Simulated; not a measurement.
ThAu$_{2}$: 20 steps of 1.5 fs from 300 K

All numbers below come from DFT, LDA, all-electron LAPW, scalar-relativistic.

Command: `dft run input.yaml --threads 2 --pin off --max-ram 6144MiB --backend cpu --events-out ev --progress --plain --runs-dir out` The run took 15 min on 2 threads of Arm Neoverse V2 (shared host), peak memory 0.87 GiB.

```yaml
crystal:
  lattice:
    - [4.747, 0.0, 0.0]
    - [-2.3735, 4.1110225918, 0.0]
    - [0.0, 0.0, 3.421]
  atoms:
    - { symbol: Th, position: [0.0, 0.0, 0.0] }
    - { symbol: Au, position: [0.3333333333, 0.6666666667, 0.5] }
    - { symbol: Au, position: [0.6666666667, 0.3333333333, 0.5] }
kpoints:
  mp_grid: { grid: [5, 5, 6] }
scf:
  occupations: { method: fermi_dirac, width: 0.08 }
hamiltonian:
  xc: lda
  pseudopotentials: { kind: all_electron, lapw: { basis_error: 0.001 } }
output:
  forces: true
  stress: true
md:
  timestep: 1.5
  n_steps: 20
  ensemble: nve
  temperature: 300
  initial_velocities: maxwell_boltzmann
  seed: 309230
```

Spin–orbit coupling is left out, though it moves levels of the heavy atoms by tenths of an eV or more.

The cell comes from COD entry 1510470, which wasn't checked; take it as a given geometry.

Each frame lists Cartesian positions (Å) and forces (eV/Å). Free energies count from the first step, -1752825.3701 eV.

Step 0 (t = 0.0 fs): E = 0.0 meV, T = 300 K, conserved energy 0.0 meV

```
Th    0.0000    0.0000    0.0000     0.000   0.000   0.000
Au    0.0000    2.7407    1.7105     0.000   0.000   0.000
Au    2.3735    1.3703    1.7105     0.000   0.000   0.000
```

Step 1 (t = 1.5 fs): E = +0.1 meV, T = 300 K, conserved energy 0.0 meV

```
Th    0.0002    0.0003   -0.0004    -0.001  -0.002   0.002
Au    0.0018    2.7424    1.7117    -0.026  -0.027  -0.004
Au    2.3715    1.3682    1.7098     0.027   0.028   0.002
```

Step 2 (t = 3.0 fs): E = +0.4 meV, T = 298 K, conserved energy 0.0 meV

```
Th    0.0003    0.0006   -0.0009    -0.002  -0.003   0.005
Au    0.0036    2.7442    1.7130    -0.051  -0.054  -0.008
Au    2.3696    1.3661    1.7091     0.053   0.057   0.003
```

Step 3 (t = 4.5 fs): E = +1.0 meV, T = 296 K, conserved energy 0.0 meV

```
Th    0.0005    0.0009   -0.0013    -0.003  -0.005   0.007
Au    0.0053    2.7460    1.7142    -0.076  -0.080  -0.012
Au    2.3676    1.3640    1.7084     0.078   0.085   0.005
```

Step 4 (t = 6.0 fs): E = +1.7 meV, T = 293 K, conserved energy 0.0 meV

```
Th    0.0006    0.0012   -0.0018    -0.004  -0.007   0.009
Au    0.0071    2.7477    1.7154    -0.100  -0.107  -0.015
Au    2.3657    1.3619    1.7077     0.103   0.114   0.006
```

Step 5 (t = 7.5 fs): E = +2.6 meV, T = 290 K, conserved energy 0.0 meV

```
Th    0.0008    0.0016   -0.0022    -0.004  -0.008   0.011
Au    0.0089    2.7494    1.7167    -0.123  -0.134  -0.019
Au    2.3637    1.3598    1.7070     0.128   0.142   0.008
```

Step 6 (t = 9.0 fs): E = +3.7 meV, T = 286 K, conserved energy 0.0 meV

```
Th    0.0009    0.0019   -0.0027    -0.005  -0.010   0.014
Au    0.0106    2.7511    1.7179    -0.146  -0.160  -0.023
Au    2.3618    1.3577    1.7063     0.151   0.170   0.009
```

Step 7 (t = 10.5 fs): E = +5.0 meV, T = 281 K, conserved energy 0.0 meV

```
Th    0.0011    0.0022   -0.0031    -0.006  -0.011   0.016
Au    0.0123    2.7528    1.7191    -0.167  -0.186  -0.027
Au    2.3599    1.3556    1.7055     0.174   0.198   0.011
```

Step 8 (t = 12.0 fs): E = +6.5 meV, T = 275 K, conserved energy 0.0 meV

```
Th    0.0012    0.0025   -0.0036    -0.007  -0.013   0.018
Au    0.0141    2.7545    1.7203    -0.189  -0.212  -0.030
Au    2.3580    1.3536    1.7048     0.196   0.225   0.013
```

Step 9 (t = 13.5 fs): E = +8.1 meV, T = 268 K, conserved energy 0.0 meV

```
Th    0.0014    0.0028   -0.0040    -0.008  -0.015   0.020
Au    0.0157    2.7562    1.7216    -0.209  -0.238  -0.034
Au    2.3561    1.3516    1.7041     0.217   0.252   0.014
```

Step 10 (t = 15.0 fs): E = +9.9 meV, T = 262 K, conserved energy 0.0 meV

```
Th    0.0015    0.0031   -0.0044    -0.009  -0.016   0.022
Au    0.0174    2.7578    1.7228    -0.228  -0.263  -0.038
Au    2.3543    1.3496    1.7034     0.238   0.279   0.015
```

Step 11 (t = 16.5 fs): E = +11.9 meV, T = 254 K, conserved energy 0.0 meV

```
Th    0.0017    0.0034   -0.0049    -0.010  -0.018   0.025
Au    0.0191    2.7594    1.7240    -0.247  -0.288  -0.042
Au    2.3525    1.3476    1.7027     0.258   0.306   0.017
```

Step 12 (t = 18.0 fs): E = +13.9 meV, T = 246 K, conserved energy 0.0 meV

```
Th    0.0018    0.0037   -0.0053    -0.012  -0.019   0.027
Au    0.0207    2.7610    1.7252    -0.265  -0.313  -0.045
Au    2.3507    1.3457    1.7020     0.277   0.332   0.018
```

Step 13 (t = 19.5 fs): E = +16.1 meV, T = 238 K, conserved energy 0.0 meV

```
Th    0.0020    0.0040   -0.0057    -0.013  -0.021   0.029
Au    0.0223    2.7625    1.7264    -0.283  -0.337  -0.049
Au    2.3489    1.3438    1.7013     0.295   0.358   0.020
```

Step 14 (t = 21.0 fs): E = +18.4 meV, T = 229 K, conserved energy 0.0 meV

```
Th    0.0021    0.0043   -0.0062    -0.014  -0.022   0.031
Au    0.0238    2.7640    1.7276    -0.300  -0.361  -0.052
Au    2.3472    1.3420    1.7007     0.313   0.384   0.021
```

Step 15 (t = 22.5 fs): E = +20.8 meV, T = 220 K, conserved energy 0.0 meV

```
Th    0.0023    0.0046   -0.0066    -0.015  -0.024   0.033
Au    0.0253    2.7654    1.7288    -0.316  -0.385  -0.056
Au    2.3455    1.3402    1.7000     0.330   0.408   0.023
```

Step 16 (t = 24.0 fs):

```
Th    0.0024    0.0049   -0.0070
Au    0.0268    2.7669    1.7300
Au    2.3438    1.3384    1.6993
```

Step 17 (t = 25.5 fs): E = +25.7 meV, T = 201 K, conserved energy 0.0 meV

```
Th    0.0026    0.0052   -0.0074    -0.017  -0.027   0.038
Au    0.0283    2.7682    1.7312    -0.346  -0.429  -0.063
Au    2.3422    1.3367    1.6986     0.363   0.456   0.025
```

Step 18 (t = 27.0 fs): E = +28.3 meV, T = 191 K, conserved energy 0.0 meV

```
Th    0.0027    0.0055   -0.0078    -0.018  -0.028   0.040
Au    0.0297    2.7696    1.7323    -0.360  -0.451  -0.066
Au    2.3406    1.3350    1.6979     0.378   0.479   0.027
```

Step 19 (t = 28.5 fs): E = +30.9 meV, T = 181 K, conserved energy 0.0 meV

```
Th    0.0029    0.0057   -0.0083    -0.019  -0.030   0.042
Au    0.0310    2.7708    1.7335    -0.373  -0.472  -0.070
Au    2.3391    1.3334    1.6972     0.392   0.502   0.028
```

Step 20 (t = 30.0 fs): E = +33.5 meV, T = 170 K, conserved energy 0.0 meV

```
Th    0.0030    0.0060   -0.0087    -0.020  -0.031   0.044
Au    0.0324    2.7720    1.7347    -0.386  -0.492  -0.073
Au    2.3376    1.3319    1.6965     0.406   0.523   0.029
```

(1) Give the energy and forces of step 16.

(2) What is the mean temperature over the last 11 frames?

## Answers

(1) E = +23.2 meV, T = 210 K, conserved energy 0.0 meV
```
Th    0.0024    0.0049   -0.0070    -0.016  -0.025   0.035
Au    0.0268    2.7669    1.7300    -0.331  -0.407  -0.059
Au    2.3438    1.3384    1.6993     0.347   0.433   0.024
```

(2) 218 K; so short a run of so small a cell isn't equilibrated.
